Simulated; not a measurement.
BaSi:
```
BaSi
1.0
    2.51404    -6.05918     0.00000
    2.51404     6.05918     0.00000
    0.00000     0.00000     4.14330
Ba Si
2 2
Direct
  0.13945   0.86055   0.75000
  0.86055   0.13945   0.25000
  0.44236   0.55764   0.75000
  0.55764   0.44236   0.25000
```

Relaxed with PBE. Special points in fractions of this cell's reciprocal vectors: Γ (0.000, 0.000, 0.000); Y (-0.500, 0.500, 0.000); C0 (-0.293, 0.707, 0.000); Σ0 (0.293, 0.293, 0.000); Z (0.000, 0.000, 0.500); A0 (0.293, 0.293, 0.500); E0 (-0.293, 0.707, 0.500); T (-0.500, 0.500, 0.500); S (0.000, 0.500, 0.000); R (0.000, 0.500, 0.500).

**Question.** List the band energies nearest the Fermi level at these points for plane-wave PAW PBE.

**Answer.** In eV from the Fermi level; about four levels below and three above (degenerate sets whole), none deeper than 8.9 eV; points with the same levels are listed once.

```tsv
k	below	above
Γ	-1.98 -1.83 -1.60 -0.71	1.23 1.31 1.93
Y	-1.92 -1.92 -1.21 -0.46 -0.20	1.66 1.67 2.05
C0	-2.69 -2.18 -1.09 -0.96	0.69 0.81 1.72
Z	-2.19 -2.19 -1.65 -1.65	0.21 0.21 2.86 2.86
A0	-2.43 -2.43 -0.99 -0.99	0.89 0.89 2.47 2.47
T	-2.43 -2.43 -1.29 -1.29	0.73 0.73 1.50 1.50
S	-2.78 -2.18 -1.31 -0.84	0.77 1.13 1.54
R	-2.27 -2.27 -1.10 -1.10	0.81 0.81 3.17 3.17
```

Space group Cmcm. The first step of the workflow began from a Materials Project structure, measured or hypothetical; the Crystallography Open Database files this formula in space group No. 63, but the cells were not matched. Whether it is the stable phase at ambient conditions was not checked. The PBE relaxation kept the symmetry of its start; its stability against distortions is not shown here. Spin–orbit coupling is left out wherever it is not named.

Potentials: the later of the program's two PAW sets.
